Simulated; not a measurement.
**ThB₆, a database entry at a rescaled volume**

```
B Th
1.0
     4.08618    0.00000    0.00000
     0.00000    4.08618    0.00000
     0.00000    0.00000    4.08618
B Th
6 1
Direct
  0.19700 0.50000 0.50000
  0.50000 0.19700 0.50000
  0.80300 0.50000 0.50000
  0.50000 0.80300 0.50000
  0.50000 0.50000 0.19700
  0.50000 0.50000 0.80300
  0.00000 0.00000 0.00000
```

Level: r2SCAN, no spin polarisation; 500 eV; 8×8×8 Γ-centred mesh; fermi-dirac occupations (width 0.1 eV); the program, fixed geometry.

Q: Which atom feels the largest force, and which way?

A: The largest is on B5 (and as large on other atoms): 0.14 eV/Å, components (0.00, 0.00, 0.14). It makes 180° with the line to a nearest neighbour, B6 at 1.61 Å, pointing away from it.

Q: What does the stress say?

A: The pressure is 3.4 GPa (compression positive), so with the atoms held at these fractions the cell would first expand.

Q: What happens at the Fermi level?

A: It is a metal, with about 1.5 states/eV a cell as the mean within 0.25 eV of the Fermi level, mostly B p (40 %), Th f (35 %) and Th d (21 %).

Q: What is the formation energy?

A: -0.53 eV an atom against the elements' usual phases (free molecules for gases, crystals otherwise, with no correction for O₂ or N₂), so it is bound against them; other compounds may still compete. Relaxing would lower it.

Q: Which element gives electrons and which takes them?

A: Bader charges in e: Th +2.06, B -0.34. In the mean Th gives up most and B takes most.

Origin: a database entry at a rescaled volume.

Run time: the run behind this (7 atoms in its input) took 45 s on one thread (processor not recorded). The program was a development build.
